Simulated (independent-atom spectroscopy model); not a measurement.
# PrIO: photoelectron survey

Material: PrIO, density 6.162 g/cm³ (from a cell in the Crystallography Open Database). Simulated survey. Each area is atoms × Dirac-Hartree-Slater cross section × dipole angular factor (unpolarised light) × TPP-2M mean free path, with flat transmission and tabulated elemental binding energies, so there are no chemical shifts. The TPP-2M gap parameter is set to 0, which shortens the paths if the solid is an insulator. Listed are full shells bound by more than 14 eV, with kinetic energy above 150 eV and area above 1 % of the strongest (a doublet is listed only if both partners pass the cuts on binding and kinetic energy, and then whole if its stronger partner passes 1 %); Auger lines and the 2s levels of N, O and F are left out, and shallow levels are bands in real solids.

Conditions: photon energy 1486.7 eV, 90° between source and analyser.

Peaks as binding energy (eV) (assignment, relative intensity): 22.3 (Pr 5p, 4.9), 37.4 (Pr 5s, 1.8), 48.9 (I 4d5/2, 16.0), 50.6 (I 4d3/2, 11.1), 115.1 (Pr 4d, 47.7), 123.0 (I 4p, 22.5), 186.0 (I 4s, 6.6), 217.6 (Pr 4p3/2, 20.3), 236.3 (Pr 4p1/2, 9.7), 304.5 (Pr 4s, 8.3), 532.0 (O 1s, 15.8), 619.3 (I 3d5/2, 85.0), 630.8 (I 3d3/2, 58.2), 875.0 (I 3p3/2, 38.5), 928.8 (Pr 3d5/2, 100.0), 931.0 (I 3p1/2, 17.0), 948.3 (Pr 3d3/2, 66.7), 1072.0 (I 3s, 10.9).
